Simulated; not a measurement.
A starting guess for Pt:

```
CELL_PARAMETERS angstrom
      2.56452     0.00000     0.00000
      0.00000     2.56452     0.00000
      0.00000     0.00000     2.56452
ATOMIC_POSITIONS crystal
  Pt 0.00000 0.00000 0.00000
```

**Question.** What pressure does plane-wave PAW PBEsol find here?

**Answer.** 5.9 GPa.

**Question.** Cell and atoms are relaxed under the start's symmetry. What changes?

**Answer.** The volume grows by 2.6 % and the energy changes by -8 meV/atom; space group Pm-3m. Structure at the end of this first relaxation, on a coarse k-mesh:
```
CELL_PARAMETERS angstrom
      2.58614     0.00000     0.00000
      0.00000     2.58614     0.00000
      0.00000     0.00000     2.58614
ATOMIC_POSITIONS crystal
  Pt 0.00000 0.00000 0.00000
```

The cell is a constructed one: a structure type filled with these elements; neither database checked (COD, Materials Project) lists it. It is not the phase usual at ambient conditions (space group No. 225). The cell was relaxed with PBEsol under the symmetry of its start; its stability against distortions is not shown here. The run is not spin-polarised. Scalar-relativistic: spin–orbit coupling is off unless named, which matters more the heavier the elements.

Potentials: the later of the program's two PAW sets.
